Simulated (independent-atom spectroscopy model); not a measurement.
**Eu₃Al₂P₄: ion backscattering**

Material: Eu₃Al₂P₄, density 4.946 g/cm³ (from a DFT-relaxed cell). Simulated ion backscattering from a thin film (Rutherford cross sections with L'Ecuyer screening, mean atomic weights, no energy loss or resonances); ideal resolution, and atoms about as light as the ion give no peak.

Conditions: 2 MeV ⁴He ions, scattering angle 120°.

```csv
energy (keV),assignment,relative intensity,kinematic factor,cross section (b/sr)
1277,Al,2.8,0.6384,0.379
1354,P,7.5,0.6770,0.508
1848,Eu,100.0,0.9240,9.02
```

Q: How do the shares of the listed intensity compare with the atomic fractions?

A: Eu: 90.7 % of the intensity, 33.3 % of the atoms; P: 6.8 % of the intensity, 44.4 % of the atoms; Al: 2.5 % of the intensity, 22.2 % of the atoms. The Rutherford cross section grows roughly as Z².
